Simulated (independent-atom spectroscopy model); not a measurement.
## X-ray reflectivity of IrO₂ / Ru / C / WSe₂ / SiO₂

Simulated: specular X-ray reflectivity by Parratt recursion with Névot-Croce roughness and Henke factors; no beam divergence or background; θ is the grazing angle of incidence, not 2θ. Photon energy 6930.3 eV; layers from the top.

| layer | density (g/cm³) | thickness (nm) | roughness of its top (nm) |
| --- | --- | --- | --- |
| IrO₂ | 11.13 | 20.1 | 0.12 |
| Ru | 11.05 | 46.6 | 0.33 |
| C | 2.04 | 55.5 | 0.82 |
| WSe₂ | 8.8 | 1.73 | 0.35 |
| SiO₂ | 2.2 | substrate | 0.4 |

| θ (°) | log₁₀ R |
| --- | --- |
| 0.06 | -0.01 |
| 0.07 | -0.01 |
| 0.08 | -0.01 |
| 0.09 | -0.02 |
| 0.1 | -0.02 |
| 0.11 | -0.02 |
| 0.12 | -0.02 |
| 0.13 | -0.02 |
| 0.14 | -0.02 |
| 0.15 | -0.03 |
| 0.16 | -0.03 |
| 0.17 | -0.03 |
| 0.18 | -0.03 |
| 0.19 | -0.03 |
| 0.2 | -0.04 |
| 0.21 | -0.04 |
| 0.22 | -0.04 |
| 0.23 | -0.04 |
| 0.24 | -0.05 |
| 0.25 | -0.05 |
| 0.26 | -0.05 |
| 0.27 | -0.05 |
| 0.28 | -0.06 |
| 0.29 | -0.06 |
| 0.3 | -0.06 |
| 0.31 | -0.07 |
| 0.32 | -0.07 |
| 0.33 | -0.07 |
| 0.34 | -0.08 |
| 0.35 | -0.08 |
| 0.36 | -0.09 |
| 0.37 | -0.09 |
| 0.38 | -0.10 |
| 0.39 | -0.10 |
| 0.4 | -0.11 |
| 0.41 | -0.12 |
| 0.42 | -0.13 |
| 0.43 | -0.14 |
| 0.44 | -0.15 |
| 0.45 | -0.16 |
| 0.46 | -0.18 |
| 0.47 | -0.21 |
| 0.48 | -0.24 |
| 0.49 | -0.29 |
| 0.5 | -0.36 |
| 0.51 | -0.45 |
| 0.52 | -0.57 |
| 0.53 | -0.65 |
| 0.54 | -0.70 |
| 0.55 | -0.73 |

The reflectivity stays below one half from 0.5° on. Away from its ends the grid shows no minima deeper than 0.02 in log₁₀ R, and log₁₀ R is -0.7 at 0.55°.
